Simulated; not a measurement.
Values for one crystal, relaxed and computed with PBEsol in a plane-wave PAW code; other levels are named.

```yaml
volume_per_atom: 9.89 Å³
electronic_character: metallic (no gap)
Poisson's ratio: 0.21
zone_centre_stability: no imaginary mode at Γ
Bulk modulus (Birch–Murnaghan fit): 267 GPa
Density of states at the Fermi level: 0.13 states/eV per atom (mean over ±0.08 eV)
hill_bulk_and_shear_moduli: 268 and 189 GPa
```

Pick the material that matches.
(A) CdTe, rock salt
(B) TiC, rock salt
(C) Ti2AlN, P6_3/mmc (Ti on 4f, Al on 2d, N on 2a)
(D) AlCr2C, P6_3/mmc (Al on 2d, Cr on 4f, C on 2a)

B, TiC, rock salt

Space group Fm-3m (rock salt). Symmetry was held in the PBEsol relaxation. No spin polarisation was allowed. As this level gives no gap, shear constants depend on the k-mesh and smearing (Fermi–Dirac, 0.1 eV here).

Potentials: the earlier of the program's two PAW sets. The files were generated under PBE; for other functionals the program regenerates the frozen cores, and for LDA and PBEsol the local potential too.
